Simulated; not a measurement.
Relaxed TiO2 (anatase):

```
CELL_PARAMETERS angstrom
     -1.88489     1.88489     4.77588
      1.88489    -1.88489     4.77588
      1.88489     1.88489    -4.77588
ATOMIC_POSITIONS crystal
  Ti 0.50000 0.50000 0.00000
  Ti 0.25000 0.75000 0.50000
  O  0.29247 0.29247 0.00000
  O  0.04247 0.54247 0.50000
  O  0.45753 0.95753 0.50000
  O  0.70753 0.70753 0.00000
```

In each cell atom 6 (O, nearest neighbour Ti at 1.928 Å; its periodic images, 3.77 Å or more away, move with it) moves by s·(0.577, 0.577, 0.577) (along Cartesian [111]), the rest being held.

Calculation: PBEsol (plane waves to 420 eV, PAW, scalar-relativistic). k mesh 10×10×10 (Γ-centred), Fermi-Dirac smearing 0.05 eV. Energies are smeared free energies. TiO2 is run without spin polarisation. TiO2 was relaxed with its symmetry unable to fall. The zero of ΔE is the undisplaced structure.

```tsv
s (Å)	ΔE (meV/cell)
-0.190	194.7
-0.152	123.2
-0.114	68.5
-0.076	30.1
-0.038	7.4
0.000	0.0
0.038	7.3
0.076	28.9
0.114	64.4
0.152	113.8
0.190	176.9
```

### Question
What force constant k = d²E/ds² at s = 0 does the table give?

### Answer
10 eV/Å². It is the second difference of the nearest points, corrected with the next pair.

### Question
With k = 10.20 eV/Å² from the forces, is the well harmonic out to s = 0.190 Å?

### Answer
½ks² = 184.0 meV/cell against the computed 176.9 meV/cell, so the well is close to harmonic there.

(A displaced cell: forces are minus the slopes of the energy, force constants its curvatures, and phonons follow from these.)
